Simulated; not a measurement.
Input:

CrN2:
```
CrN2
1.0
    3.87752     0.00000     0.00000
    0.00000     4.80458     0.00000
    0.00000     0.00000     2.79688
Cr N
2 4
Direct
  0.50000   0.50000   0.50000
  0.00000   0.00000   0.00000
  0.63492   0.08905   0.50000
  0.36508   0.91095   0.50000
  0.13492   0.41095   0.00000
  0.86508   0.58905   0.00000
```
The run is spin-polarised.

This is the PBE-relaxed structure.

**Question.** All from plane-wave PAW PBE, unless another level is named. Predict the magnetic order.

**Answer.** ferromagnetic.

Space group Pnnm. The workflow started from a Materials Project entry (that database holds measured and hypothetical structures alike); the Crystallography Open Database copy checked does not list it. Whether it is the stable phase at ambient conditions was not checked. Symmetry was held in the PBE relaxation; its stability against distortions is not shown here. The final state is ferromagnetic, chosen from 2 collinear starts compared on coarse meshes (ties went to the first, and starts can fall back to one state), not a proven ground state. No Hubbard U is applied.

Potentials: the later of the program's two PAW sets.
